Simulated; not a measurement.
ScAg:
```cif
data_AgSc
_chemical_formula_sum 'Sc1 Ag1'
_space_group_name_H-M_alt 'P 1'
_space_group_IT_number 1
_cell_length_a 3.43689
_cell_length_b 3.43689
_cell_length_c 3.43689
_cell_angle_alpha 90.000
_cell_angle_beta 90.000
_cell_angle_gamma 90.000
loop_
_space_group_symop_operation_xyz
  'x, y, z'
loop_
_atom_site_label
_atom_site_type_symbol
_atom_site_fract_x
_atom_site_fract_y
_atom_site_fract_z
_atom_site_occupancy
Sc1 Sc 0.50000 0.50000 0.50000 1
Ag1 Ag 0.00000 0.00000 0.00000 1
```

Relaxed with PBE.

### Question
Which orbitals make up the states near the Fermi level in plane-wave PAW PBE?

### Answer
Within 0.5 eV of the Fermi level: Sc 3d 77 %, outside the projected shells 13 %. Projections are on Löwdin-orthogonalised atomic valence shells; empty p or d shells of many metals are not among them.

### Question
Tabulate the density of states.

### Answer
States/eV per cell of 2 atoms, in 0.25 eV bins, energy from the Fermi level.

```csv
E (eV),total,Ag 4d,Sc 3d,Sc 4s
-6.85,0.00,0.00,0.00,0.00
-6.60,0.08,0.00,0.00,0.04
-6.35,0.15,0.00,0.00,0.07
-6.10,0.22,0.01,0.00,0.10
-5.85,0.33,0.05,0.00,0.13
-5.60,2.73,2.08,0.12,0.28
-5.35,10.18,8.78,0.43,0.44
-5.10,10.00,9.34,0.40,0.08
-4.85,9.92,9.45,0.30,0.03
-4.60,5.44,5.09,0.12,0.07
-4.35,2.22,1.92,0.05,0.10
-4.10,1.02,0.72,0.03,0.12
-3.85,0.46,0.12,0.04,0.13
-3.60,0.49,0.11,0.06,0.14
-3.35,0.54,0.10,0.08,0.15
-3.10,0.60,0.10,0.11,0.16
-2.85,0.64,0.10,0.14,0.14
-2.60,0.76,0.12,0.19,0.11
-2.35,0.92,0.14,0.28,0.07
-2.10,0.84,0.11,0.33,0.07
-1.85,0.75,0.08,0.35,0.09
-1.60,0.52,0.04,0.24,0.11
-1.35,0.51,0.04,0.21,0.14
-1.10,0.84,0.05,0.45,0.19
-0.85,1.42,0.06,0.87,0.22
-0.60,1.55,0.08,0.94,0.22
-0.35,1.62,0.09,1.01,0.19
-0.10,1.41,0.07,0.94,0.08
0.15,2.12,0.08,1.57,0.04
0.40,5.14,0.23,4.42,0.02
0.65,0.63,0.02,0.53,0.00
0.90,2.36,0.06,2.07,0.03
1.15,2.84,0.06,2.61,0.05
1.40,2.54,0.05,2.34,0.06
1.65,2.94,0.06,2.66,0.08
1.90,2.29,0.07,2.01,0.08
2.15,4.80,0.19,4.35,0.10
2.40,3.82,0.11,3.45,0.07
2.65,0.89,0.02,0.66,0.06
2.90,0.61,0.01,0.43,0.04
3.15,0.67,0.01,0.46,0.05
3.40,2.22,0.01,1.35,0.47
3.65,1.46,0.01,0.69,0.27
3.90,1.13,0.01,0.40,0.18
4.15,0.95,0.01,0.27,0.12
4.40,0.70,0.00,0.17,0.09
4.65,0.66,0.00,0.12,0.07
4.90,0.57,0.00,0.08,0.04
```

Space group Pm-3m (CsCl type). The cell is a constructed one: a structure type filled with these elements; the Crystallography Open Database files this formula in space group No. 221, but the cells were not matched. Its standing as an ambient phase is unchecked. The PBE relaxation kept the symmetry of its start; whether a distortion lowers the energy is not shown. No spin polarisation was allowed. Scalar-relativistic: spin–orbit coupling is off unless named, which matters more the heavier the elements.

Potentials: the earlier of the program's two PAW sets.
